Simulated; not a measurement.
According to DFT-LDA with PAW potentials, TaS2 in the CdI2 type structure (P-3m1) relaxes to a = 3.291 Å, c = 5.724 Å. Ta has 6 nearest neighbours from 2.44 Å (octahedral); S has 3 nearest neighbours from 2.44 Å (trigonal pyramidal). Against the elements it lies at -1.14 eV/atom, with no fitted shifts.

Electronic character: metallic (no gap).

The bulk modulus is 44.7 GPa. The relaxed-ion elastic constants in GPa are C11 = 193, C12 = 35.2, C13 = 14.0, C14 = -8.1, C33 = 59.7, C44 = 23.0. The elastic constants imply a Debye temperature near 297 K. The highest mode at Γ lies at 378 cm⁻¹.

This is a known high-temperature phase of the composition, computed here at zero pressure and temperature. Symmetry was held in the LDA relaxation; its stability against distortions is not shown here. No spin polarisation was allowed. A crystal of weakly bound layers computed without a dispersion correction: the cell and the soft elastic constants depend strongly on that. With an odd number of electrons in the cell and no spin polarisation, the count alone makes it a metal. As this level gives no gap, shear constants depend on the k-mesh and smearing (Fermi–Dirac, 0.1 eV here). As this level gives no gap, phonon frequencies hold no LO–TO term and depend on the k-mesh and smearing (Fermi–Dirac, 0.1 eV here). The references are the lowest solids computed at this level, not always the standard phases. Spin–orbit coupling is left out wherever it is not named.

Potentials: the earlier of the program's two PAW sets. The files were generated under PBE; for other functionals the program regenerates the frozen cores, and for LDA and PBEsol the local potential too.
